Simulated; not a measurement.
## Calculated with an electronic-structure code: LaPd2, settings compared

Input:

```yaml
crystal:
  lattice:
    - [0.0, 3.111957, 3.111957]
    - [3.111957, 0.0, 3.111957]
    - [3.111957, 3.111957, 0.0]
  atoms:
    - { symbol: La, position: [0.0, 0.0, 0.0] }
    - { symbol: Pd, position: [0.25, 0.25, 0.25] }
    - { symbol: Pd, position: [0.75, 0.75, 0.75] }
  symmetry: { tolerance: 0.0003 }
kpoints:
  mp_grid: { grid: [5, 5, 5], shift: [0, 0, 0] }
magnetization:
  spin_polarized: false
scf:
  occupations: { method: fermi_dirac }
hamiltonian:
  pseudopotentials: { kind: paw }
  xc: pbe
basis:
  ecutwfc: 420
output:
  forces: true
  stress: true
  eigenvalues: true
```

Launch command:

```bash
dft run input.yaml --threads 1 --pin off --max-ram 2560MiB --backend cpu --events-out ev --progress --plain --runs-dir out
```

Origin of the cell: a known structure type with other elements, at an estimated volume, so it need not be a known compound.

The smearing width isn't typed, so it takes its default of 0.1 eV.

Output of this run (shortened):

```
SCF iter   1: F=—  HF=-20195.510399 eV  Δρ=5.88e-3  dr2=2.15e-2
SCF iter   2: F=—  HF=-20195.511135 eV  Δρ=5.78e-3  dr2=1.91e-2
SCF iter   3: F=—  HF=-20195.508008 eV  Δρ=1.60e-3  dr2=1.67e-3
SCF iter   4: F=—  HF=-20195.507711 eV  Δρ=3.39e-4  dr2=7.12e-5
SCF iter   5: F=—  HF=-20195.507734 eV  Δρ=4.17e-5  dr2=1.34e-6
SCF iter   6: F=-20195.507734 eV  HF=-20195.507734 eV  Δρ=6.94e-6  dr2=6.03e-8
SCF 1 converged in 6 iterations: F = -20195.507734 eV  dr2 = 6.03e-8
SCF converged after 6 iterations
Free energy (F): -20195.507734 eV
Harris-Foulkes:  -20195.507734 eV  (|F-HF|=1.30e-8)
Internal energy: -20195.425676 eV  (E = F + TS)
E sigma→0 (E₀):  -20195.466705 eV
Entropy (-TS):   -0.082058 eV (-27.353 meV/atom)
Fermi energy:    17.079184 eV
--- Per-component energies (eV) ---
  E_band       = -401.306144
  E_kinetic    = 1241.414364
  E_local      = -5002.760153  (includes V_loc(G=0)·N_el)
  E_nonlocal   = 531.708881
  E_hartree    = 2068.099397
  E_xc         = -482.597253
  E_vxc        = -578.688791  (∫ρ·V_xc dr)
  E_paw        = -12921.101209  (= ΣΔE_a)
  E_vpaw       = -729.186717  (= ΣTr[D̂ρ^β])
  E_aug_tail   = 0.000403  (compensation charges beyond the density's cutoff)
  E_ewald      = -5630.190105
  E_smearing   = -0.082058  (= −TS)
  Σ components = -20195.507734   (vs F -20195.507734, Δ=0.00e0)
--- Forces (eV/Å), atoms counted from 1 ---
  atom   1  La    -0.000000     0.000000     0.000000
  atom   2  Pd    -0.000000     0.000000    -0.000000
  atom   3  Pd     0.000000     0.000000    -0.000000
  max |Σ_I F_I| component: 1.02e-16 eV/Å
--- Stress (GPa, compression-positive) ---
       26.032084      -0.000000      -0.000000
       -0.000000      26.032084      -0.000000
        0.000000       0.000000      26.032084
  P = ⅓ Tr σ = 26.0321 GPa (260.321 kbar)
```

The same input was run again with these changes:

1. `hamiltonian.xc` pbe → pbesol; `crystal.symmetry` { tolerance: 0.0003 } → { detect: false }; `basis.ecutrho_ratio` default → 6
2. `scf.occupations.width` default → 0.1; `hamiltonian.hubbard` default → { sites: [{ species: Pd, l: d, u_eff: 3.0 }], double_counting: amf }
3. `kpoints.mp_grid.grid` [5, 5, 5] → [4, 4, 4]
4. `kpoints.mp_grid.grid` [5, 5, 5] → [5, 4, 6]; `scf.max_iter` default → 60

| run | end | SCF iterations | P (GPa) | max force component (eV/Å) | moment (μB) | ΔE(σ→0) (meV/atom) |
| --- | --- | --- | --- | --- | --- | --- |
| base | converged | 6 | 26.03 | 0.000 | – | 0 |
| 1 | converged | 7 | 19.80 | 0.000 | – | – |
| 2 | converged | 12 | 26.05 | 0.000 | – | – |
| 3 | converged | 7 | 26.80 | 0.000 | – | 28.75 |
| 4 | converged | 7 | 26.00 | 0.007 | – | 2.68 |

Energies are compared only where functional, datasets, charge and starting cell are the same.

Not properties of the system: run 3 (too coarse or loose: `kpoints.mp_grid.grid` = [4, 4, 4]).

Caveats of the base run: no moments, though an odd count or open d shells may carry them; no spin-orbit coupling, though heavy elements are present; the given cell is far from equilibrium, with atoms too close or a volume far off; the k mesh is coarse if the cell is a metal.

Run 4: the k mesh keeps only part of the crystal's symmetry.

The base run took 1.1 s on 1 thread of Intel(R) Xeon(R) Platinum 8488C (Sapphire Rapids), with other jobs on the host, peak memory 0.39 GiB, from the program's own first density.
